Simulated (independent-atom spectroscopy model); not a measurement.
**LiFeSO₄F: electron-excited X-ray lines**

Material: LiFeSO₄F, density 3.075 g/cm³ (from a DFT-relaxed cell). Calculated thin-foil intensities (RBEB ionisation, xraylib yields and rates) for an ideal detector. Only a fixed set of main lines is modelled (Kα, Kβ; from Sc Lℓ, Lη, Lα, Lβ1-4,6,15, Lγ1-3; from Gd Mα and Mβ, which are rough), and Siegbahn partners within 80 eV are merged at their weighted mean. Lines under 0.5 % are left out.

Conditions: 200 keV beam, spectrum up to 40 keV.

| energy (keV) | assignment | relative intensity |
| --- | --- | --- |
| 0.525 | O Kα1,2 | 100.0 |
| 0.615 | Fe Lℓ | 3.9 |
| 0.628 | Fe Lη | 1.0 |
| 0.677 | F Kα1,2 | 28.3 |
| 0.704 | Fe Lα1,2 | 36.3 |
| 0.718 | Fe Lβ1 | 10.4 |
| 0.792 | Fe Lβ3,4 | 2.1 |
| 2.307 | S Kα1,2 | 45.3 |
| 2.464 | S Kβ1,3 | 2.8 |
| 6.400 | Fe Kα1,2 | 49.5 |
| 7.058 | Fe Kβ1,3 | 6.6 |

No peak is listed for Li: its lines are not excited, lie outside the range or fall under the cut.
